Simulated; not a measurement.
A run. Input:

Input:
```yaml
crystal:
  lattice:
    - [-1.7347604672, 1.7347604672, 2.4525839166]
    - [1.7347604672, -1.7347604672, 2.4525839166]
    - [1.7347604672, 1.7347604672, -2.4525839166]
  atoms:
    - { symbol: Y, position: [0.0, 0.0, 0.0] }
    - { symbol: N, position: [0.5, 0.5, 0.0] }
kpoints:
  mp_grid: { grid: [11, 11, 11] }
basis: { xc_grid: 2 }
hamiltonian:
  xc: pbe
  pseudopotentials: { kind: paw }
scf:
  occupations: { method: gaussian, width: 0.01 }
relax:
  f_tol: 0.01
  max_steps: 60
  cell: { stress_tol: 0.015 }
output: { eigenvalues: true }
```

Output (shortened):

```
Pseudopotential: Y, paw, valence charge 11
Pseudopotential: N, paw, valence charge 5
Functional definition: PBE
Crystal: 2 atoms, lattice volume = 29.523 Å³
Basis set: ecut = 420 eV, 561 PW (Γ), exchange–correlation on 48×48×48 points (8 copies of the dense FFT grid, shifted against one another)
Bands: 12, of which v1, the nominal top of the filled ones, is band 8 counted from 1 (7 counted from 0)
Symmetry: 16 space group operations
Space group: I4/mmm (ITA 139), of the structure as read, at distance tolerance 3.1e-5 Å
k-points: 126 of 1331
SCF iter   1: F=—  HF=-4236.080981 eV  |F-HF|=—  |Δ(HF+E_count)|=         —  Δρ=4.67e-4  dr2=3.34e-5  ethr=1.77e-3  ⟨swp⟩=6.0  Hψ=8105  notcnv=0
preconditioner: auto → none
SCF iter   2: F=—  HF=-4236.080752 eV  |F-HF|=—  |Δ(HF+E_count)|=   2.30e-4  Δρ=1.99e-4  dr2=3.54e-6  ethr=2.08e-7  ⟨swp⟩=2.9  Hψ=4355  notcnv=0
SCF iter   3: F=—  HF=-4236.080765 eV  |F-HF|=—  |Δ(HF+E_count)|=   1.33e-5  Δρ=1.10e-4  dr2=8.90e-7  ethr=2.21e-8  ⟨swp⟩=2.1  Hψ=2407  notcnv=0
iter 4 did not close the SCF: its close was put off for the readings that it lacked (scf_convergence_deferred on its scf_iter line)
SCF iter   4: F=-4236.080772 eV  HF=-4236.080772 eV  |F-HF|=1.04e-8  |Δ(HF+E_count)|=   6.97e-6  Δρ=9.49e-6  dr2=1.88e-8  ethr=5.56e-9  ⟨swp⟩=2.0  Hψ=2394  notcnv=0
iter 5 did not close the SCF: its close was put off for the readings that it lacked (scf_convergence_deferred on its scf_iter line)
SCF iter   5: F=-4236.080772 eV  HF=-4236.080772 eV  |F-HF|=1.61e-9  |Δ(HF+E_count)|=   4.68e-9  Δρ=3.85e-6  dr2=2.67e-9  ethr=1.18e-10  ⟨swp⟩=2.5  Hψ=2621  notcnv=0
SCF iter   6: F=-4236.080772 eV  HF=-4236.080772 eV  |F-HF|=6.37e-12  |Δ(HF+E_count)|=  7.95e-10  Δρ=2.66e-7  dr2=1.30e-11  ethr=1.67e-11  ⟨swp⟩=1.3  Hψ=4450  notcnv=0
SCF 1 converged in 6 iterations: F = -4236.080772 eV  dr2 = 1.30e-11
relax step   1: F+E_penalty+E_count = -4236.08077216 eV  Δ(F+E_penalty+E_count) = +0.000e0 eV  max|allowed force component| = 0.0 eV/Å  Δτ_max = 0.0000 Å  P = -0.022 GPa  Ω = 29.523 Å³  (6 SCF iters, dr2 threshold 1.00e-7 eV, accepted)
Crystal: 2 atoms, lattice volume = 29.515 Å³
iter 1 solved again at ethr=4.19e-9 eV; its pass at ethr=3.10e-3 eV (dr2=6.70e-7 eV) is discarded
SCF iter   1: F=—  HF=-4236.080793 eV  |F-HF|=—  |Δ(HF+E_count)|=         —  Δρ=5.86e-5  dr2=8.27e-7  ethr=4.19e-9  ⟨swp⟩=2.0  Hψ=10399  notcnv=0
preconditioner: auto → none
SCF iter   2: F=—  HF=-4236.080789 eV  |F-HF|=—  |Δ(HF+E_count)|=   4.56e-6  Δρ=1.95e-5  dr2=7.84e-8  ethr=4.19e-9  ⟨swp⟩=2.4  Hψ=1937  notcnv=0
iter 3 did not close the SCF: its close was put off for the readings that it lacked (scf_convergence_deferred on its scf_iter line)
SCF iter   3: F=-4236.080789 eV  HF=-4236.080789 eV  |F-HF|=1.59e-10  |Δ(HF+E_count)|=   2.54e-8  Δρ=2.37e-6  dr2=9.80e-10  ethr=4.90e-10  ⟨swp⟩=2.7  Hψ=2181  notcnv=0
iter 4 did not close the SCF: its close was put off for the readings that it lacked (scf_convergence_deferred on its scf_iter line)
SCF iter   4: F=-4236.080789 eV  HF=-4236.080789 eV  |F-HF|=1.55e-11  |Δ(HF+E_count)|=  2.46e-11  Δρ=4.56e-7  dr2=2.12e-11  ethr=6.12e-12  ⟨swp⟩=2.6  Hψ=2221  notcnv=0
iter 5 did not close the SCF: its close was put off for the readings that it lacked (scf_convergence_deferred on its scf_iter line)
SCF iter   5: F=-4236.080789 eV  HF=-4236.080789 eV  |F-HF|=0.00e0  |Δ(HF+E_count)|=  1.82e-11  Δρ=5.08e-8  dr2=3.33e-13  ethr=1.00e-12  ⟨swp⟩=1.0  Hψ=1512  notcnv=0
SCF iter   6: F=-4236.080789 eV  HF=-4236.080789 eV  |F-HF|=1.82e-12  |Δ(HF+E_count)|=  1.82e-12  Δρ=7.72e-9  dr2=1.57e-14  ethr=1.00e-12  ⟨swp⟩=1.0  Hψ=3530  notcnv=0
SCF 2 converged in 6 iterations: F = -4236.080789 eV  dr2 = 1.57e-14
relax step   2: F+E_penalty+E_count = -4236.08078855 eV  Δ(F+E_penalty+E_count) = -1.639e-5 eV  max|allowed force component| = 0.0 eV/Å  Δτ_max = 0.0000 Å  P = +0.025 GPa  Ω = 29.515 Å³  energy of the carried Pulay correction = +1.520e-5 eV  (6 SCF iters, dr2 …
Crystal: 2 atoms, lattice volume = 29.519 Å³
iter 1 solved again at ethr=7.53e-10 eV; its pass at ethr=3.10e-3 eV (dr2=1.21e-7 eV) is discarded
SCF iter   1: F=—  HF=-4236.080785 eV  |F-HF|=—  |Δ(HF+E_count)|=         —  Δρ=1.79e-5  dr2=1.11e-7  ethr=7.53e-10  ⟨swp⟩=2.0  Hψ=9949  notcnv=0
preconditioner: auto → none
SCF iter   2: F=—  HF=-4236.080781 eV  |F-HF|=—  |Δ(HF+E_count)|=   4.36e-6  Δρ=3.74e-6  dr2=5.57e-9  ethr=6.93e-10  ⟨swp⟩=2.1  Hψ=1839  notcnv=0
iter 3 did not close the SCF: its close was put off for the readings that it lacked (scf_convergence_deferred on its scf_iter line)
SCF iter   3: F=-4236.080781 eV  HF=-4236.080781 eV  |F-HF|=4.64e-11  |Δ(HF+E_count)|=  5.14e-10  Δρ=7.58e-7  dr2=1.23e-10  ethr=3.48e-11  ⟨swp⟩=2.0  Hψ=1840  notcnv=0
iter 4 did not close the SCF: its close was put off for the readings that it lacked (scf_convergence_deferred on its scf_iter line)
SCF iter   4: F=-4236.080781 eV  HF=-4236.080781 eV  |F-HF|=9.09e-13  |Δ(HF+E_count)|=  6.37e-11  Δρ=8.81e-8  dr2=1.57e-12  ethr=1.00e-12  ⟨swp⟩=1.7  Hψ=1860  notcnv=0
iter 5 did not close the SCF: its close was put off for the readings that it lacked (scf_convergence_deferred on its scf_iter line)
SCF iter   5: F=-4236.080781 eV  HF=-4236.080781 eV  |F-HF|=9.09e-13  |Δ(HF+E_count)|=  1.82e-12  Δρ=1.54e-8  dr2=2.50e-14  ethr=1.00e-12  ⟨swp⟩=1.0  Hψ=1512  notcnv=0
iter 6 did not close the SCF: its close was put off for the readings that it lacked (scf_convergence_deferred on its scf_iter line)
SCF iter   6: F=-4236.080781 eV  HF=-4236.080781 eV  |F-HF|=1.82e-12  |Δ(HF+E_count)|=  2.73e-12  Δρ=1.27e-9  dr2=3.77e-16  ethr=1.00e-12  ⟨swp⟩=1.0  Hψ=1512  notcnv=0
SCF iter   7: F=-4236.080781 eV  HF=-4236.080781 eV  |F-HF|=9.09e-13  |Δ(HF+E_count)|=  2.73e-12  Δρ=4.00e-10  dr2=5.74e-17  ethr=1.00e-12  ⟨swp⟩=1.0  Hψ=3528  notcnv=0
SCF 3 converged in 7 iterations: F = -4236.080781 eV  dr2 = 5.74e-17
relax step   3: F+E_penalty+E_count = -4236.08078076 eV  Δ(F+E_penalty+E_count) = +7.781e-6 eV  max|allowed force component| = 0.0 eV/Å  Δτ_max = 0.0000 Å  P =  0.000 GPa  Ω = 29.519 Å³  energy of the carried Pulay correction = +7.060e-6 eV  (7 SCF iters, accepted)
Crystal: 2 atoms, lattice volume = 29.519 Å³
iter 1 solved again at ethr=4.62e-8 eV; its pass at ethr=3.10e-3 eV (dr2=7.39e-6 eV) is discarded
SCF iter   1: F=—  HF=-4236.080772 eV  |F-HF|=—  |Δ(HF+E_count)|=         —  Δρ=1.71e-6  dr2=2.60e-10  ethr=4.62e-8  ⟨swp⟩=3.0  Hψ=12839  notcnv=0
preconditioner: auto → none
SCF iter   2: F=—  HF=-4236.080768 eV  |F-HF|=—  |Δ(HF+E_count)|=   4.43e-6  Δρ=8.99e-7  dr2=7.58e-11  ethr=1.62e-12  ⟨swp⟩=3.0  Hψ=2943  notcnv=0
SCF iter   3: F=—  HF=-4236.080768 eV  |F-HF|=—  |Δ(HF+E_count)|=  8.28e-11  Δρ=5.20e-7  dr2=1.61e-11  ethr=1.00e-12  ⟨swp⟩=1.0  Hψ=1512  notcnv=0
iter 4 did not close the SCF: its close was put off for the readings that it lacked (scf_convergence_deferred on its scf_iter line)
SCF iter   4: F=-4236.080768 eV  HF=-4236.080768 eV  |F-HF|=2.73e-12  |Δ(HF+E_count)|=  5.00e-11  Δρ=5.81e-8  dr2=1.12e-12  ethr=1.00e-12  ⟨swp⟩=1.0  Hψ=1512  notcnv=0
iter 5 did not close the SCF: its close was put off for the readings that it lacked (scf_convergence_deferred on its scf_iter line)
SCF iter   5: F=-4236.080768 eV  HF=-4236.080768 eV  |F-HF|=0.00e0  |Δ(HF+E_count)|=  9.09e-13  Δρ=1.97e-8  dr2=1.07e-13  ethr=1.00e-12  ⟨swp⟩=1.0  Hψ=1512  notcnv=0
iter 6 did not close the SCF: its close was put off for the readings that it lacked (scf_convergence_deferred on its scf_iter line)
SCF iter   6: F=-4236.080768 eV  HF=-4236.080768 eV  |F-HF|=9.09e-13  |Δ(HF+E_count)|=  9.09e-13  Δρ=7.23e-9  dr2=1.82e-14  ethr=1.00e-12  ⟨swp⟩=1.0  Hψ=1512  notcnv=0
iter 7 did not close the SCF: its close was put off for the readings that it lacked (scf_convergence_deferred on its scf_iter line)
SCF iter   7: F=-4236.080768 eV  HF=-4236.080768 eV  |F-HF|=0.00e0  |Δ(HF+E_count)|=  9.09e-13  Δρ=3.01e-9  dr2=2.76e-15  ethr=1.00e-12  ⟨swp⟩=1.0  Hψ=1512  notcnv=0
SCF iter   8: F=-4236.080768 eV  HF=-4236.080768 eV  |F-HF|=0.00e0  |Δ(HF+E_count)|=  1.82e-12  Δρ=8.43e-10  dr2=2.08e-16  ethr=1.00e-12  ⟨swp⟩=2.0  Hψ=3833  notcnv=0
SCF 4 converged in 8 iterations: F = -4236.080768 eV  dr2 = 2.08e-16
relax step   4: F+E_penalty+E_count = -4236.08076787 eV  Δ(F+E_penalty+E_count) = +1.290e-5 eV  max|allowed force component| = 0.0 eV/Å  Δτ_max = 0.0000 Å  P = -0.001 GPa  Ω = 29.519 Å³  stress off target by 9.87e-4 GPa  SCF on the basis re-selected at this …
basis re-selected at this cell: Δ(F+E_penalty+E_count) = +1.290e-5 eV, ΔP =  0.000 GPa vs the last step
the relaxation is at rest under the 16 symmetry operations that the run kept from its start: a minimum is not shown …
SCF converged after 8 iterations
Stability not checked: this state was not tested for a lower state beside it, because too few of the mixer's solves of this state at the end of the SCF gave a …
Free energy (F): -4236.080768 eV
Harris-Foulkes:  -4236.080768 eV  (|F-HF|=0.00e0)
Internal energy: -4236.080768 eV  (E = F + TS)
E sigma→0 (E₀):  -4236.080768 eV
Fermi energy:    11.950450 eV
--- Per-component energies (eV) ---
  E_band       = -52.520117
  E_kinetic    = 436.831794
  E_local      = -609.287334  (includes V_loc(G=0)·N_el)
  E_nonlocal   = 94.704830
  E_hartree    = 187.595644
  E_xc         = -235.540889
  E_vxc        = -278.261328  (∫ρ·V_xc dr)
  E_paw        = -2952.085305  (= ΣΔE_a)
  E_vpaw       = -71.699463  (= ΣTr[D̂ρ^β])
  E_aug_tail   = 0.000096  (compensation charges beyond the density's cutoff)
  E_ewald      = -1158.299605
  E_smearing   =  0.000000  (= −TS)
  E_closure    = 0.000000  (closes the sum)
  Σ components = -4236.080768   (vs F -4236.080768, Δ=0.00e0)
  [band-id]    e_kinetic+e_local+e_nonlocal+2·e_hartree+e_vxc+e_vpaw+e_augmentation_tail = -52.520117   (vs E_band -52.520117, Δ=-1.60e-7)
--- Forces (eV/Å), atoms counted from 1 ---
  atom   1  Y      0.00000000     0.00000000     0.00000000
  atom   2  N      0.00000000     0.00000000     0.00000000
  max |Σ_I F_I| component: 0.0 eV/Å
--- Stress (GPa, compression-positive) ---
       -0.000987       0.000000       0.000000
        0.000000      -0.000987       0.000000
        0.000000       0.000000      -0.000165
  P = ⅓ Tr σ = -0.0007 GPa (-0.007 kbar)
--- Band table (eV; the first three rows and the last of 126) ---
  k-point 0: bands = ["-29.0155", "-8.6776", "-8.6776", "-8.6776", "-1.0378", "11.8253", "11.8253", "11.8253", "14.9551", "14.9551", "14.9552", "15.9013"]
  k-point 1: bands = ["-29.0036", "-8.7743", "-8.7030", "-8.7030", "-0.8621", "10.9067", "11.6612", "11.6612", "14.5867", "15.4590", "15.4590", "16.2694"]
  k-point 2: bands = ["-28.9716", "-9.0001", "-8.7706", "-8.7706", "-0.5040", "9.6634", "11.4158", "11.4158", "13.7915", "16.6422", "16.6423", "16.7812"]
  k-point 125: bands = ["-28.8649", "-9.4766", "-9.0375", "-8.9801", "-0.5501", "10.2925", "10.9217", "11.2638", "12.5715", "18.9155", "19.0903", "19.3027"]
--- Relaxed structure (3 steps of the walk, 3 accepted, 1 SCFs on fresh bases) ---
  F+E_penalty+E_count = -4236.08076787 eV   max|allowed force component| = 0.0 eV/Å   (the final SCF, on the basis selected at the relaxed cell)
  cell:  # Å, volume = 29.5191 Å³
    - [-1.7345098592470185, 1.7345098592470185, 2.4529586748117755]
    - [1.7345098592470185, -1.7345098592470185, 2.4529586748117755]
    - [1.7345098592470185, 1.7345098592470185, -2.4529586748117755]
  atoms:
    - { symbol: Y, position: [0.0, 0.0, 0.0] }
    - { symbol: N, position: [0.5, 0.5, 0.0] }
```

Cost: around 11 core-seconds (rough) on shared cores.

The start was a very slightly tetragonal distortion of rock salt (I4/mmm). The PBE relaxation kept its 16 symmetry operations and ended, within a small tolerance, at cubic rock salt (Fm-3m). No spin polarisation was allowed. Scalar-relativistic: spin–orbit coupling is off unless named, which matters more the heavier the elements.

Potentials: the later of the program's two PAW sets.

The program is a plane-wave DFT code.
